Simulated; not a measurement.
Computed with an electronic-structure code (plane waves, PAW, 600 eV cutoff): PBEsol, scalar-relativistic, no spin polarisation, 6×6×6 k-mesh, Gaussian smearing of 0.05 eV. The datasets are the program's generated set soft_2.

A crystal of composition XBi, relaxed at this level of theory, gives this pattern between 10° and 80°.

Cu Kα1 powder pattern (kinematic, no thermal factors).
2θ (°) (relative intensity): 17.78 (95), 26.40 (50), 31.05 (100), 32.01 (46), 36.00 (17), 41.20 (95), 45.20 (18), 48.26 (15), 54.35 (7), 55.23 (21), 55.84 (20), 57.66 (9), 62.23 (29), 63.93 (27), 64.72 (13), 66.94 (6), 67.71 (6), 71.17 (20), 74.04 (9), 75.61 (9), 76.35 (2)

**Question.** Which lattice and cell does the pattern come from?

**Answer.** Hexagonal, space group P6_3/mmc (No. 194), a = 5.756 Å, b = 5.756 Å, c = 6.746 Å, α = 90.00°, β = 90.00°, γ = 120.00°. The line positions fix the lattice at most, not the space group, and lines under 1 % of the strongest aren't listed; this is the group of the computed cell.

A compound XBi has these computed properties.

```json
{"Band gap": "zero (semimetal)", "Density of states at the Fermi level": "about 0.001 states/(eV·atom) (so small a value isn't resolved on this mesh)", "f electrons (orthogonalised atomic orbitals)": "X 0.33", "Formation energy from the elements (0 K, uncorrected)": "-0.74 eV/atom"}
```

Sites: X on 2c, Bi on 2d.

**Question.** Which element is X?
A. Ra
B. Th
C. Ac
D. Pa

**Answer.** C. X is Ac, so the compound is AcBi.

The cell came from substitution into a structure type; no database entry of this phase was matched, which doesn't show that none exists.

These numbers lack spin–orbit coupling.

Cost: the PBEsol single point behind this (4 atoms in its input) took 48 s on 4 threads (processor not recorded). The program was a development build.
